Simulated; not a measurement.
Input:

Input:
```yaml
crystal:
  lattice:
    - [4.2004862553, 0.0, 0.0]
    - [0.0, 4.2004862553, 0.0]
    - [0.0, 0.0, 4.2004862553]
  atoms:
    - { symbol: La, position: [0.0, 0.0, 0.0] }
    - { symbol: Pd, position: [0.5, 0.0, 0.5] }
    - { symbol: Pd, position: [0.0, 0.5, 0.5] }
    - { symbol: Pd, position: [0.5, 0.5, 0.0] }
kpoints:
  mp_grid: { grid: [10, 10, 10] }
hamiltonian:
  xc: r2scan
  pseudopotentials: { kind: paw }
scf:
  occupations: { method: gaussian, width: 0.1 }
relax:
  f_tol: 0.01
  max_steps: 60
  cell: { stress_tol: 0.015 }
output: { eigenvalues: true }
```

Output (shortened):

```
Pseudopotential: La, paw, valence charge 11
Pseudopotential: Pd, paw, valence charge 18
Functional definition: r2SCAN
Crystal: 4 atoms, lattice volume = 74.114 Å³
Basis set: ecut = 500 eV, 1863 PW (Γ), exchange–correlation on 128×128×128 points (64 copies of the dense FFT grid, shifted against one another)
Bands: 39, of which v1, the nominal top of the filled ones, is band 33 counted from 1 (32 counted from 0)
Symmetry: 48 space group operations
Space group: Pm-3m (ITA 221), of the structure as read, at distance tolerance 4.2e-5 Å
k-points: 56 of 1000
SCF iter   1: F=—  HF=-27225.166939 eV  |F-HF|=—  |Δ(HF+E_count)|=         —  Δρ=1.88e-2  dr2=3.54e-1  dr2_τ=3.89e-2  ethr=1.77e-3  ⟨swp⟩=4.4  Hψ=7664  notcnv=0
preconditioner: auto → Kerker (q_TF=auto, 2.669 Å⁻¹)
SCF iter   2: F=—  HF=-27225.217336 eV  |F-HF|=—  |Δ(HF+E_count)|=   5.04e-2  Δρ=7.84e-3  dr2=3.93e-2  dr2_τ=5.38e-3  ethr=5.44e-4  ⟨swp⟩=2.8  Hψ=3807  notcnv=0  defer=109
SCF iter   3: F=—  HF=-27225.212926 eV  |F-HF|=—  |Δ(HF+E_count)|=   4.41e-3  Δρ=3.21e-3  dr2=1.13e-2  dr2_τ=3.63e-4  ethr=6.04e-5  ⟨swp⟩=2.1  Hψ=3540  notcnv=0  defer=109
SCF iter   4: F=—  HF=-27225.211475 eV  |F-HF|=—  |Δ(HF+E_count)|=   1.45e-3  Δρ=9.09e-4  dr2=4.79e-4  dr2_τ=4.95e-5  ethr=1.73e-5  ⟨swp⟩=2.1  Hψ=3699  notcnv=0  defer=109
SCF iter   5: F=—  HF=-27225.211559 eV  |F-HF|=—  |Δ(HF+E_count)|=   8.44e-5  Δρ=2.52e-4  dr2=1.18e-4  dr2_τ=2.15e-6  ethr=7.37e-7  ⟨swp⟩=2.0  Hψ=3955  notcnv=0  defer=107
SCF iter   6: F=—  HF=-27225.211567 eV  |F-HF|=—  |Δ(HF+E_count)|=   7.99e-6  Δρ=8.14e-5  dr2=5.03e-6  dr2_τ=4.59e-7  ethr=1.81e-7  ⟨swp⟩=2.0  Hψ=3153  notcnv=0  defer=107
SCF iter   7: F=—  HF=-27225.211565 eV  |F-HF|=—  |Δ(HF+E_count)|=   1.57e-6  Δρ=2.17e-5  dr2=4.98e-7  dr2_τ=8.81e-9  ethr=7.74e-9  ⟨swp⟩=2.0  Hψ=3271  notcnv=0  defer=107
SCF iter   8: F=—  HF=-27225.211566 eV  |F-HF|=—  |Δ(HF+E_count)|=   2.52e-7  Δρ=8.16e-6  dr2=1.09e-7  dr2_τ=1.36e-9  ethr=1.54e-10  ⟨swp⟩=10.9  Hψ=10441  notcnv=0
SCF iter   9: F=-27225.211566 eV  HF=-27225.211566 eV  |F-HF|=1.56e-8  |Δ(HF+E_count)|=   1.80e-8  Δρ=4.07e-6  dr2=2.96e-8  dr2_τ=6.52e-10  ethr=1.54e-10  ⟨swp⟩=4.1  Hψ=7890  notcnv=0
SCF 1 converged in 9 iterations: F = -27225.211566 eV  dr2 = 2.96e-8
relax step   1: F+E_penalty+E_count = -27225.21156560 eV  Δ(F+E_penalty+E_count) = +0.000e0 eV  max|allowed force component| = 0.0 eV/Å  Δτ_max = 0.0000 Å  P = +0.063 GPa  Ω = 74.114 Å³  (9 SCF iters, dr2 threshold 1.00e-7 eV, accepted)
Crystal: 4 atoms, lattice volume = 74.219 Å³
iter 1 solved again at ethr=3.01e-7 eV; its pass at ethr=3.10e-3 eV (dr2=1.96e-4 eV) is discarded
SCF iter   1: F=—  HF=-27225.211219 eV  |F-HF|=—  |Δ(HF+E_count)|=         —  Δρ=4.14e-4  dr2=2.18e-4  dr2_τ=1.15e-4  ethr=3.01e-7  ⟨swp⟩=2.7  Hψ=10395  notcnv=0
preconditioner: auto → Kerker (q_TF=auto, 2.669 Å⁻¹)
SCF iter   2: F=—  HF=-27225.211426 eV  |F-HF|=—  |Δ(HF+E_count)|=   2.08e-4  Δρ=1.84e-4  dr2=1.76e-5  dr2_τ=6.75e-6  ethr=3.01e-7  ⟨swp⟩=2.1  Hψ=3104  notcnv=0
SCF iter   3: F=—  HF=-27225.211428 eV  |F-HF|=—  |Δ(HF+E_count)|=   1.37e-6  Δρ=7.86e-5  dr2=6.36e-6  dr2_τ=2.41e-7  ethr=2.71e-8  ⟨swp⟩=2.5  Hψ=3700  notcnv=0
SCF iter   4: F=—  HF=-27225.211424 eV  |F-HF|=—  |Δ(HF+E_count)|=   3.67e-6  Δρ=3.01e-5  dr2=1.19e-6  dr2_τ=4.13e-8  ethr=9.79e-9  ⟨swp⟩=2.4  Hψ=3759  notcnv=0
SCF iter   5: F=—  HF=-27225.211424 eV  |F-HF|=—  |Δ(HF+E_count)|=   1.64e-7  Δρ=4.24e-6  dr2=2.75e-8  dr2_τ=6.85e-10  ethr=1.83e-9  ⟨swp⟩=2.0  Hψ=2929  notcnv=0
SCF iter   6: F=-27225.211424 eV  HF=-27225.211424 eV  |F-HF|=1.46e-10  |Δ(HF+E_count)|=   7.16e-9  Δρ=2.09e-6  dr2=4.53e-9  dr2_τ=1.13e-10  ethr=1.53e-11  ⟨swp⟩=5.2  Hψ=8553  notcnv=0
SCF 2 converged in 6 iterations: F = -27225.211424 eV  dr2 = 4.53e-9
relax step   2: F+E_penalty+E_count = -27225.21142401 eV  Δ(F+E_penalty+E_count) = +1.416e-4 eV  max|allowed force component| = 0.0 eV/Å  Δτ_max = 0.0000 Å  P = -0.107 GPa  Ω = 74.219 Å³  energy of the carried Pulay correction = -1.269e-4 eV  (6 SCF iters, …
Crystal: 4 atoms, lattice volume = 74.153 Å³
iter 1 solved again at ethr=1.18e-7 eV; its pass at ethr=3.10e-3 eV (dr2=7.68e-5 eV) is discarded
SCF iter   1: F=—  HF=-27225.211449 eV  |F-HF|=—  |Δ(HF+E_count)|=         —  Δρ=2.60e-4  dr2=8.52e-5  dr2_τ=4.54e-5  ethr=1.18e-7  ⟨swp⟩=2.7  Hψ=10398  notcnv=0
preconditioner: auto → Kerker (q_TF=auto, 2.669 Å⁻¹)
SCF iter   2: F=—  HF=-27225.211534 eV  |F-HF|=—  |Δ(HF+E_count)|=   8.51e-5  Δρ=1.15e-4  dr2=6.75e-6  dr2_τ=2.66e-6  ethr=1.18e-7  ⟨swp⟩=2.1  Hψ=3104  notcnv=0
SCF iter   3: F=—  HF=-27225.211527 eV  |F-HF|=—  |Δ(HF+E_count)|=   7.18e-6  Δρ=4.88e-5  dr2=2.35e-6  dr2_τ=9.36e-8  ethr=1.04e-8  ⟨swp⟩=2.5  Hψ=3721  notcnv=0
SCF iter   4: F=—  HF=-27225.211526 eV  |F-HF|=—  |Δ(HF+E_count)|=   5.21e-7  Δρ=1.84e-5  dr2=4.41e-7  dr2_τ=1.54e-8  ethr=3.62e-9  ⟨swp⟩=2.4  Hψ=3730  notcnv=0
SCF iter   5: F=—  HF=-27225.211526 eV  |F-HF|=—  |Δ(HF+E_count)|=   6.27e-8  Δρ=2.49e-6  dr2=9.28e-9  dr2_τ=2.51e-10  ethr=6.79e-10  ⟨swp⟩=2.0  Hψ=2924  notcnv=0
SCF iter   6: F=—  HF=-27225.211526 eV  |F-HF|=—  |Δ(HF+E_count)|=   2.19e-9  Δρ=1.26e-6  dr2=1.62e-9  dr2_τ=4.36e-11  ethr=1.43e-11  ⟨swp⟩=2.0  Hψ=3921  notcnv=0
SCF iter   7: F=—  HF=-27225.211526 eV  |F-HF|=—  |Δ(HF+E_count)|=  5.46e-10  Δρ=4.73e-7  dr2=1.96e-10  dr2_τ=6.15e-12  ethr=2.49e-12  ⟨swp⟩=2.0  Hψ=3273  notcnv=0
SCF iter   8: F=—  HF=-27225.211526 eV  |F-HF|=—  |Δ(HF+E_count)|=  8.00e-11  Δρ=1.68e-7  dr2=2.23e-11  dr2_τ=1.01e-12  ethr=1.00e-12  ⟨swp⟩=2.0  Hψ=3041  notcnv=0
SCF iter   9: F=-27225.211526 eV  HF=-27225.211526 eV  |F-HF|=0.00e0  |Δ(HF+E_count)|=  7.28e-12  Δρ=6.45e-8  dr2=3.20e-12  dr2_τ=1.04e-13  ethr=1.00e-12  ⟨swp⟩=5.2  Hψ=9640  notcnv=0
SCF 3 converged in 9 iterations: F = -27225.211526 eV  dr2 = 3.20e-12
relax step   3: F+E_penalty+E_count = -27225.21152623 eV  Δ(F+E_penalty+E_count) = +3.938e-5 eV  max|allowed force component| = 0.0 eV/Å  Δτ_max = 0.0000 Å  P =  0.000 GPa  Ω = 74.153 Å³  energy of the carried Pulay correction = -4.701e-5 eV  (9 SCF iters, accepted)
Crystal: 4 atoms, lattice volume = 74.153 Å³
iter 1 solved again at ethr=8.00e-9 eV; its pass at ethr=3.10e-3 eV (dr2=5.20e-6 eV) is discarded
SCF iter   1: F=—  HF=-27225.211575 eV  |F-HF|=—  |Δ(HF+E_count)|=         —  Δρ=2.39e-6  dr2=5.67e-10  dr2_τ=3.88e-9  ethr=8.00e-9  ⟨swp⟩=4.0  Hψ=16255  notcnv=0
preconditioner: auto → Kerker (q_TF=auto, 2.669 Å⁻¹)
SCF iter   2: F=—  HF=-27225.211575 eV  |F-HF|=—  |Δ(HF+E_count)|=  1.75e-10  Δρ=1.31e-6  dr2=1.89e-10  dr2_τ=1.88e-10  ethr=1.00e-12  ⟨swp⟩=3.0  Hψ=4808  notcnv=0
SCF iter   3: F=—  HF=-27225.211575 eV  |F-HF|=—  |Δ(HF+E_count)|=  2.84e-10  Δρ=2.09e-7  dr2=2.22e-11  dr2_τ=6.99e-12  ethr=1.00e-12  ⟨swp⟩=2.4  Hψ=3079  notcnv=0
SCF iter   4: F=-27225.211575 eV  HF=-27225.211575 eV  |F-HF|=7.28e-12  |Δ(HF+E_count)|=  1.09e-11  Δρ=5.27e-8  dr2=4.72e-13  dr2_τ=3.86e-13  ethr=1.00e-12  ⟨swp⟩=5.3  Hψ=10384  notcnv=0
SCF 4 converged in 4 iterations: F = -27225.211575 eV  dr2 = 4.72e-13
relax step   4: F+E_penalty+E_count = -27225.21157470 eV  Δ(F+E_penalty+E_count) = -4.847e-5 eV  max|allowed force component| = 0.0 eV/Å  Δτ_max = 0.0000 Å  P = +0.000 GPa  Ω = 74.153 Å³  stress off target by 7.89e-5 GPa  SCF on the basis re-selected at this …
basis re-selected at this cell: Δ(F+E_penalty+E_count) = -4.847e-5 eV, ΔP = +0.000 GPa vs the last step
the relaxation is at rest under the 48 symmetry operations that the run kept from its start: a minimum is not shown …
SCF converged after 4 iterations
Stability not checked: this state was not tested for a lower state beside it, because too few of the mixer's solves of this state at the end of the SCF gave a …
Free energy (F): -27225.211575 eV
Harris-Foulkes:  -27225.211575 eV  (|F-HF|=7.28e-12)
Internal energy: -27225.206985 eV  (E = F + TS)
E sigma→0 (E₀):  -27225.209280 eV
Entropy (-TS):   -0.004589 eV (-1.147 meV/atom)
Fermi energy:    17.379240 eV
--- Per-component energies (eV) ---
  E_band       = -574.050688
  E_kinetic    = 1747.917912
  E_local      = -6655.293381  (includes V_loc(G=0)·N_el)
  E_nonlocal   = 747.616840
  E_hartree    = 2749.385931
  E_xc         = -615.373989
  E_vxc        = -862.136816  (∫ρ·V_xc dr)
  E_paw        = -16756.914841  (= ΣΔE_a)
  E_vpaw       = -1111.266592  (= ΣTr[D̂ρ^β])
  E_aug_tail   = 0.000347  (compensation charges beyond the density's cutoff)
  E_vtau       = 60.339152  (kinetic-family band-sum trace: ∫τ·v_τ [+ j·A + Jᵃ·Aᵃ] dr)
  E_ewald      = -8441.258056
  E_core_change = -1.287747  (= ΣΔE_core)
  E_smearing   = -0.004589  (= −TS)
  E_closure    = 0.000000  (closes the sum)
  Σ components = -27225.211575   (vs F -27225.211575, Δ=0.00e0)
  [band-id]    e_kinetic+e_local+e_nonlocal+2·e_hartree+e_vxc+e_vpaw+e_augmentation_tail+e_vtau = -574.050676   (vs E_band -574.050688, Δ=1.14e-5)
--- Forces (eV/Å), atoms counted from 1 ---
  atom   1  La     0.00000000     0.00000000     0.00000000
  atom   2  Pd     0.00000000     0.00000000     0.00000000
  atom   3  Pd     0.00000000     0.00000000     0.00000000
  atom   4  Pd     0.00000000     0.00000000     0.00000000
  max |Σ_I F_I| component: 0.0 eV/Å
--- Stress (GPa, compression-positive) ---
        0.000079       0.000000       0.000000
        0.000000       0.000079       0.000000
        0.000000       0.000000       0.000079
  P = ⅓ Tr σ = 0.0001 GPa (0.001 kbar)
--- Band table (eV; the first three rows and the last of 56) ---
  k-point 0: bands = ["-69.1753", "-69.1547", "-69.1547", "-34.1726", "-34.1726", "-34.1726", "-34.1330", "-34.1330", "-34.1330", "-33.9458", "-33.9458", "-33.9458", "-15.6614", "0.9859", "0.9859", "0.9859", "11.6296", "12.2017", "12.2017", "12.7553", …
  k-point 1: bands = ["-69.1748", "-69.1552", "-69.1547", "-34.1713", "-34.1713", "-34.1710", "-34.1334", "-34.1334", "-34.1331", "-33.9478", "-33.9467", "-33.9467", "-15.6582", "0.9358", "0.9809", "0.9809", "11.7612", "12.2787", "12.3015", "12.7923", …
  k-point 2: bands = ["-69.1736", "-69.1564", "-69.1547", "-34.1676", "-34.1676", "-34.1667", "-34.1349", "-34.1349", "-34.1334", "-33.9529", "-33.9490", "-33.9490", "-15.6496", "0.8084", "0.9678", "0.9678", "12.1171", "12.4996", "12.5765", "12.9001", …
  k-point 55: bands = ["-69.1615", "-69.1615", "-69.1615", "-34.2001", "-34.2001", "-34.2001", "-34.0872", "-34.0872", "-34.0872", "-34.0742", "-33.9134", "-33.9134", "-15.6038", "0.7374", "0.7374", "0.7374", "12.4681", "12.4681", "12.4681", "13.3430", …
--- Relaxed structure (3 steps of the walk, 2 accepted, 1 SCFs on fresh bases) ---
  F+E_penalty+E_count = -27225.21157470 eV   max|allowed force component| = 0.0 eV/Å   (the final SCF, on the basis selected at the relaxed cell)
  cell:  # Å, volume = 74.1528 Å³
    - [4.201224087075893, 0.0, 0.0]
    - [0.0, 4.201224087075893, 0.0]
    - [0.0, 0.0, 4.201224087075893]
  atoms:
    - { symbol: La, position: [-1.0946376934966103e-46, -4.647866396989575e-47, -4.3438003710182943e-48] }
    - { symbol: Pd, position: [0.5, 7.384347750601594e-48, 0.5] }
    - { symbol: Pd, position: [-2.9537391002406377e-47, 0.5, 0.5] }
    - { symbol: Pd, position: [0.5, 0.5, 6.081320519425612e-48] }
```

Cost: about 50 core-seconds (a rough figure) on shared cores.

The first step of the workflow began from a Materials Project structure, measured or hypothetical; the Crystallography Open Database files this formula in space group No. 221, but the cells were not matched. Whether it is the stable phase at ambient conditions was not checked. Symmetry was held in the r²SCAN relaxation; whether a distortion lowers the energy is not shown. No spin polarisation was allowed. Spin–orbit coupling is left out wherever it is not named.

Potentials: the later of the program's two PAW sets.

The program is a plane-wave DFT code.
